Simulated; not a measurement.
## Polymorphs of La2SnO

These are results of DFT PBE, scalar-relativistic, plane waves, PAW, not measurements. All cells share a 420 eV cutoff and Γ-centred k meshes spaced at most about 0.3 Å⁻¹ (about 0.25 or finer for metals, 2π included). No spin polarisation.

Formation energies are uncorrected and refer to the elements' standard structures at the same level (O₂ as a molecule). The references include grey tin.

These are static total energies at zero pressure. Larger cells and other orderings weren't all tried, so the list isn't exhaustive.

Invented guesses were relaxed alike, and ends that match in structure were merged. ΔE counts from the first row. Coordination counts La or Sn atoms around O (for each partner element, those within 1.25 times its shortest distance or 1.15 times the sum of covalent radii, where it is the nearest in units of that sum or under 1.3; a plus sign parts groups by distance over the sum of covalent radii). The ends were matched against large subsets of the Crystallography Open Database and the Materials Project, so a missing match doesn't prove that a structure is unreported.

```csv
#,reached from,type and space group,atoms,Å³/atom,coordination,ΔE (meV/atom),gap on mesh (eV),in databases
1,InGaSe2 type (I4/mcm),I4/mcm (No. 140),8,27.1,O 4,0,0.00,no match
2,random cell,P4/mmm (No. 123),4,28.1,O 4,150,0.00,no match
3,Ti2InN type (P6_3/mmc),P6_3/mmc (No. 194),8,24.9,O 6,169,0.00,no match
4,LiBiS2 type (P4/mmm),P4/mmm (No. 123),4,28.1,O 6,597,0.00,no match
5,SrTiN2 type (P4/nmm),P4/nmm (No. 129),8,29.4,O 1+4,802,0.00,no match
6,random cell,P6/mmm (No. 191),4,34.0,O 2,910,0.00,no match
7,LaHBr2 type (P6_3/mmc),P6_3/mmc (No. 194),8,27.8,O 9,1219,0.00,no match
8,random cell,P6/mmm (No. 191),4,25.0,O 8,1285,0.00,no match
9,random cell,P6/mmm (No. 191),4,30.5,O 2,1715,0.00,no match
```

The lowest: Space group I4/mcm (No. 140), tetragonal, a = 8.167 Å, c = 6.497 Å. La is surrounded by 2 O at 2.39 Å, 1 La at 3.50 Å, 4 Sn at 3.50 Å, 6 La at 3.97–4.08 Å, 2 O at 4.34 Å and 4 La at 4.39 Å; Sn has 2 Sn at 3.25 Å, 8 La at 3.50 Å and 4 O at 4.08 Å; around O lie 4 La at 2.39 Å, 2 O at 3.25 Å and 4 Sn at 4.08 Å. Its energy over the elements is −1.82 eV/atom. A negative formation energy is needed for stability but isn't enough: competing phases decide. An observed structure of this formula, if there is one, may be missing.

```cif
data_structure
_symmetry_space_group_name_H-M 'P 1'
_symmetry_Int_Tables_number 1
_cell_length_a 6.6258
_cell_length_b 6.6258
_cell_length_c 6.6258
_cell_angle_alpha 103.909
_cell_angle_beta 103.909
_cell_angle_gamma 121.281
_cell_volume 216.67
loop_
_atom_site_label
_atom_site_type_symbol
_atom_site_fract_x
_atom_site_fract_y
_atom_site_fract_z
_atom_site_occupancy
La1 La 0.65154 0.15154 0.80309 1
La2 La 0.34846 0.84846 0.19691 1
La3 La 0.84846 0.65154 0.50000 1
La4 La 0.15154 0.34846 0.50000 1
Sn1 Sn 0.75000 0.75000 0.00000 1
Sn2 Sn 0.25000 0.25000 0.00000 1
O1 O 0.75000 0.25000 0.50000 1
O2 O 0.25000 0.75000 0.50000 1
```

The second: Space group P4/mmm (No. 123), tetragonal, a = 5.019 Å, c = 4.469 Å. Around La lie 2 O at 2.51 Å, 4 Sn at 3.36 Å, 4 La at 3.55 Å and 2 La at 4.47 Å; Sn has 8 La at 3.36 Å; O has 4 La at 2.51 Å. Counting La or Sn atoms around O, the first and the second both have O 4. Cells relaxed within their symmetry can be saddle points.

Space group P4/mmm (No. 123). a = 5.019 Å, b = 5.019 Å, c = 4.469 Å, α = 90.00°, β = 90.00°, γ = 90.00°
```csv
atom,site,symmetry,x,y,z
La,2e,mmm.,0.5000,0.0000,0.5000
Sn,1c,4/mmm,0.5000,0.5000,0.0000
O,1b,4/mmm,0.0000,0.0000,0.5000
```

Some structure types and database cells were kept out of the candidates from the start, so a known form may be missing.
